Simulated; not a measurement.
Starting cell, hypothetical Hf (diamond):

```
CELL_PARAMETERS angstrom
      0.00000     6.54458     6.54458
      3.27229     0.00000     3.27229
      3.27229     3.27229     0.00000
ATOMIC_POSITIONS crystal
  Hf 0.12500 0.25000 0.25000
  Hf 0.62500 0.25000 0.25000
  Hf 0.00000 0.00000 0.00000
  Hf 0.50000 0.00000 0.00000
```

The atoms are displaced by Q × the pattern below (from a DFPT mode at L = (0.5, 0.0, 0.0), largest move 1; Q in Å), at fixed cell. (q is in reciprocal vectors of the primitive cell; the cell shown is doubled to hold the pattern.)

```tsv
atom	x	y	z
Hf1	-0.577	0.577	0.577
Hf2	0.577	-0.577	-0.577
Hf3	0.577	-0.577	-0.577
Hf4	-0.577	0.577	0.577
```

All values below come from PBE (plane waves to 420 eV, PAW, scalar-relativistic). k mesh 6×12×12 (Γ-centred), Fermi-Dirac smearing 0.05 eV. E stands for the smeared free energy. With partly filled bands, energies and forces of such displacements shift with the k mesh and the smearing. Hf is run without spin polarisation. Hf was placed on the diamond prototype; in this space group it isn't among the measured cells at hand, so it is a hypothetical phase, unless it forms under other conditions; the measured ambient cells at hand have space group No. 194. Hf was relaxed with its symmetry unable to fall. Spin-orbit coupling is left out, though Hf is heavy. The zero of ΔE is the undisplaced structure.

Successive frames, forces in eV/Å:

| frame | ΔE (meV/cell) | F on Hf1 | F on Hf2 | F on Hf3 | F on Hf4 |
|---|---|---|---|---|---|
| Q = -0.550 Å | -2146 | (1.453, -1.453, -1.453) | (0.015, -0.015, -0.015) | (-1.453, 1.453, 1.453) | (-0.015, 0.015, 0.015) |
| Q = -0.440 Å | -1616 | (1.054, -1.054, -1.054) | (-0.287, 0.287, 0.287) | (-1.054, 1.054, 1.054) | (0.287, -0.287, -0.287) |
| Q = -0.330 Å | -1122 | (0.722, -0.722, -0.722) | (-0.558, 0.558, 0.558) | (-0.722, 0.722, 0.722) | (0.558, -0.558, -0.558) |
| Q = -0.220 Å | -626 | (0.651, -0.651, -0.651) | (-0.644, 0.644, 0.644) | (-0.651, 0.651, 0.651) | (0.644, -0.644, -0.644) |

Task: What are the energy and the forces in the next frame, Q = -0.110 Å?

Result: ΔE (meV/cell) = -185.

```json
[
 {"atom": "Hf1", "Fx": "0.472", "Fy": "-0.472", "Fz": "-0.472"},
 {"atom": "Hf2", "Fx": "-0.445", "Fy": "0.445", "Fz": "0.445"},
 {"atom": "Hf3", "Fx": "-0.472", "Fy": "0.472", "Fz": "0.472"},
 {"atom": "Hf4", "Fx": "0.445", "Fy": "-0.445", "Fz": "-0.445"}
]
```

(For displaced atoms, the force is minus the slope of the energy, and its curvature is a force constant, which sets phonon frequencies.)
